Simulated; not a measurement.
Consider the following.

BW:
```cif
data_B4W4
_chemical_formula_sum 'B4 W4'
_space_group_name_H-M_alt 'Fm-3m'
_space_group_IT_number 225
_space_group_name_Hall '-F 4 2 3'
_cell_length_a 4.43606
_cell_length_b 4.43606
_cell_length_c 4.43606
_cell_angle_alpha 90.000
_cell_angle_beta 90.000
_cell_angle_gamma 90.000
loop_
_atom_site_label
_atom_site_type_symbol
_atom_site_symmetry_multiplicity
_atom_site_Wyckoff_symbol
_atom_site_fract_x
_atom_site_fract_y
_atom_site_fract_z
_atom_site_occupancy
B1 B 4 a 0.00000 0.00000 0.00000 1
W1 W 4 b 0.50000 0.50000 0.50000 1
```
(The calculation used a cell of 2 atoms; values per cell refer to that cell.)

This is the PBEsol-relaxed structure.

Problem. All from PBEsol (plane waves, PAW), unless another level is named. Give the electronic character.

Solution. metallic (no gap).

Problem. And the density of states at the Fermi level?

Solution. 0.51 states/eV per atom (mean over ±0.08 eV).

Problem. Give the formation energy from the elements (no fitted shifts).

Solution. -0.17 eV/atom.

Problem. And the gap with spin–orbit coupling?

Solution. none (metallic).

The start of the workflow was typed in or built on a structure type; neither database checked (COD, Materials Project) lists it. COD files the formula under space group No. 141, so this cell is another polymorph or a model. Its standing as an ambient phase is unchecked. Symmetry was held in the PBEsol relaxation; of distortions, only those at the zone centre were tested. The run is not spin-polarised. The volume moved by -19 % from the start of the relaxation. The references are the lowest solids computed at this level, not always the standard phases. Spin–orbit coupling is left out wherever it is not named.

Potentials: the earlier of the program's two PAW sets. The files were generated under PBE; for other functionals the program regenerates the frozen cores, and for LDA and PBEsol the local potential too.
